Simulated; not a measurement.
The relaxed structure here is a generated cell of Mo: the first start was made by placing the elements on the sites of a structure type, and the end was not matched to a known phase here, so it may be hypothetical. Known forms of Mo include space group No. 229.

A relaxed structure of Mo. Computed with PBEsol (plane waves to 420 eV, PAW, scalar-relativistic).

```
CELL_PARAMETERS angstrom
      5.16327     0.00000     0.00000
     -2.58164     4.47152     0.00000
      0.00000     0.00000     2.53130
ATOMIC_POSITIONS crystal
  Mo 0.50000 0.00000 0.50000
  Mo 0.50000 0.50000 0.50000
  Mo 0.00000 0.50000 0.50000
```

### Question
Determine the symmetry and give the standard cell with its independent sites.

### Answer
Space group P6/mmm (No. 191); a = 5.163 Å, b = 5.163 Å, c = 2.531 Å, α = 90.00°, β = 90.00°, γ = 120.00°

```
atom  site  symmetry       x       y       z
----  ----  --------  ------  ------  ------
Mo      3g       mmm  0.5000  0.5000  0.5000
```

### Question
Give the shortest distances between elements (the closest pairs, up to four, under 3.6 Å).

### Answer
Mo–Mo 2.53 Å.

| Property | Value |
|---|---|
| Volume per atom | 19.48 Å³ |
| Band gap | zero (metallic) |
| Density of states at the Fermi level | about 1.2 states/eV/atom (0.05 eV Fermi–Dirac broadening, 11×11×18 k-mesh) |

No spin polarisation in the result.

The run could not lower the symmetry of its start; a shaken copy of this end point relaxes with PBEsol to Im-3m (No. 229), 1.53 eV/atom lower.
